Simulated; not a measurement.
YF3 in space group P-3c1 (No. 165; Y on 6f, F on 12g, F on 4d, F on 2a) at seven volumes, PBEsol in a plane-wave PAW code, shape and atoms relaxed at each. One row is withheld.

| V (Å³/atom) | P (GPa) | gap on the k-mesh (eV) |
|---|---|---|
| 10.310 | 15.59 | 8.18 |
| 10.650 | 9.51 | 8.02 |
| 10.990 | ? | ? |
| 11.330 | 0.00 | 7.68 |
| 11.670 | -3.71 | 7.51 |
| 12.010 | -6.86 | 7.35 |
| 12.349 | -9.51 | 7.20 |

Problem. Fit the shown pressures and predict the withheld one.

Solution. Third-order Birch–Murnaghan: P = (3/2)B₀(x^(7/2) − x^(5/2))[1 + (3/4)(B′ − 4)(x − 1)] with x = (V₀/V)^(2/3). Least squares on the six rows gives V₀ = 11.330 Å³/atom, B₀ = 133.8 GPa, B′ = 4.47. At V = 10.990, x = 1.0205 and P = 4.36 GPa. The run itself gave 4.36 GPa.

Problem. Do the same for the gap.

Solution. A parabola in y = ln(V/V₀) gives E_g = 7.68 + (-5.5)y + (-1)y² eV; at y = -0.0305 that is 7.84 eV. The run gave 7.84 eV.

The workflow started from a Materials Project entry (that database holds measured and hypothetical structures alike); the Crystallography Open Database copy checked does not list it. COD files the formula under space group No. 62, 221. Its standing as an ambient phase is unchecked. The PBEsol relaxation kept the symmetry of its start; whether a distortion lowers the energy is not shown. No spin polarisation was allowed. Spin–orbit coupling is left out wherever it is not named.

Potentials: the later of the program's two PAW sets.
